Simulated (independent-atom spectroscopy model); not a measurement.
BeBr₂: neutron scattering length density

Material: BeBr₂, density 3.492 g/cm³ (from a cell in the Crystallography Open Database). Computed from tabulated neutron scattering lengths and cross sections; absorption goes as the wavelength, and magnetic scattering is left out.

Input settings:

```yaml
task: "neutron"
elements: ["Be", "Br"]
counts: [1, 2]
density: 3.492   # g/cm^3
wavelength: 1.798   # A
hydrogen: "none present"
```

Wavelength 1.798 Å.

- Scattering length density: 2.66 × 10⁻⁶ Å⁻²
- Critical q: 0.0116 Å⁻¹
- Absorption coefficient: 0.172 cm⁻¹
- Incoherent coefficient: 0.00251 cm⁻¹
- N × coherent cross section (no crystal structure): 0.239 cm⁻¹
- 1/e length, absorption and incoherent: 57.3 mm
- X-ray scattering length density at Cu Kα (rₑNΣf₁, Henke): 25.5 × 10⁻⁶ Å⁻²
